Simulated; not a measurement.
# Is this GaSb4 stable against decomposition?

These are results of an electronic-structure code, DFT PBE, scalar-relativistic, plane waves, PAW, not measurements. All cells share a 420 eV cutoff and Γ-centred k meshes spaced at most about 0.3 Å⁻¹ (about 0.25 or finer for metals, 2π included). No spin polarisation.

Formation energies are uncorrected and refer to the elements' standard structures at the same level.

All energies are static (0 K, no zero-point motion). These runs have no spin–orbit coupling, which can matter for Sb.

The competitors are the elements and 3 reference phases of this chemical system (from databases or known types: Ga3Sb, GaSb, GaSb3), relaxed at the same level; other known phases may be missing.

The candidate was reached from: SnF4 type (I4/mmm).

```cif
data_structure
_symmetry_space_group_name_H-M 'I4/mmm'
_symmetry_Int_Tables_number 139
_cell_length_a 5.5677
_cell_length_b 5.5677
_cell_length_c 9.0411
_cell_angle_alpha 90.000
_cell_angle_beta 90.000
_cell_angle_gamma 90.000
_cell_volume 280.26
loop_
_atom_site_label
_atom_site_type_symbol
_atom_site_symmetry_multiplicity
_atom_site_Wyckoff_symbol
_atom_site_fract_x
_atom_site_fract_y
_atom_site_fract_z
_atom_site_occupancy
Ga1 Ga 2 a 0.00000 0.00000 0.00000 1
Sb1 Sb 4 e 0.00000 0.00000 0.32922 1
Sb2 Sb 4 c 0.00000 0.50000 0.00000 1
```

Problem. Into what would it decompose?

Solution. Its formation energy is 0.173 eV/atom. The lowest competing mixture at this composition is this:

```tsv
phase	space group	source	share of atoms	ΔE_f (eV/atom)
Sb	-	element	0.6000	-0.0015
GaSb	F-43m (No. 216)	COD	0.4000	-0.166
```

The lowest database cell of Sb (-0.0015) lies slightly below the reference, hence the non-zero entry.

The mixture lies at -0.067 eV/atom, and the candidate lies 0.24 eV/atom above it. The candidate matches no cell in the subsets of the Crystallography Open Database and the Materials Project at hand. The margin is far too high for a likely synthesis.
